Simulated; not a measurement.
The calculation used DFT PBE, scalar-relativistic, plane waves, PAW. No spin polarisation.

A search for ZrTe₃Pd relaxed 17 candidates briefly (structure types from databases with the species swapped, cells proposed by chemical analogy and random cells on Wyckoff sites, of up to 10 atoms) and refined the best few, then tested the leader with random kicks and phonons.

The zero of energy is the elements' standard structures at the same level; no fitted shifts are applied.

Problem. What is the best cell found for ZrTe₃Pd?

Solution. Space group P2_1/m (No. 11), monoclinic, a = 6.253 Å, b = 3.992 Å, c = 10.986 Å, β = 104.9°. Around Zr lie 6 Te at 2.96–3.03 Å, 1 Pd at 2.98 Å and 2 Te at 3.27–3.37 Å; around Te on its first site lie 2 Pd at 2.69 Å, 2 Zr at 3.03 Å and 2 Te at 3.11–3.15 Å; Te on its second site has 1 Pd at 2.73 Å, 2 Zr at 3.00 Å, 2 Pd at 3.04 Å and 2 Te at 3.11–3.15 Å; Te on its third site is surrounded by 2 Zr at 2.96 Å and 2 Zr at 3.27–3.37 Å; Pd has 3 Te at 2.69–2.73 Å, 2 Pd at 2.79 Å, 1 Zr at 2.98 Å and 2 Te at 3.04 Å. It came from a cell proposed by chemical analogy (P2_1/m). The next of the refined candidates lies 8 meV/atom higher, a margin that mesh noise or the functional's error could turn. Its energy over the elements is −0.63 eV/atom, and it has no gap on the mesh. Its phonons show no imaginary mode on the q points computed. With its atoms moved at random it came back.

```cif
data_structure
_symmetry_space_group_name_H-M 'P2_1/m'
_symmetry_Int_Tables_number 11
_cell_length_a 6.2534
_cell_length_b 3.9921
_cell_length_c 10.9857
_cell_angle_alpha 90.000
_cell_angle_beta 104.873
_cell_angle_gamma 90.000
_cell_volume 265.06
loop_
_atom_site_label
_atom_site_type_symbol
_atom_site_symmetry_multiplicity
_atom_site_Wyckoff_symbol
_atom_site_fract_x
_atom_site_fract_y
_atom_site_fract_z
_atom_site_occupancy
Zr1 Zr 2 e 0.19187 0.75000 0.34424 1
Te1 Te 2 e 0.38535 0.25000 0.19452 1
Te2 Te 2 e 0.88409 0.25000 0.18490 1
Te3 Te 2 e 0.26946 0.25000 0.55007 1
Pd1 Pd 2 e 0.86294 0.25000 0.93348 1
```

It is the lowest that this search found, not a proven ground state; larger cells weren't tried, and a mixture of other phases may lie lower. These runs have no spin–orbit coupling, which can matter for Te. The reference form of Te is held partly by dispersion forces, which this level lacks. The runs of the search kept here took about 320 CPU minutes on Intel(R) Xeon(R) Processor @ 2.70GHz, a shared host. Some types were kept out of the candidates beforehand, so the set may lack a known form.
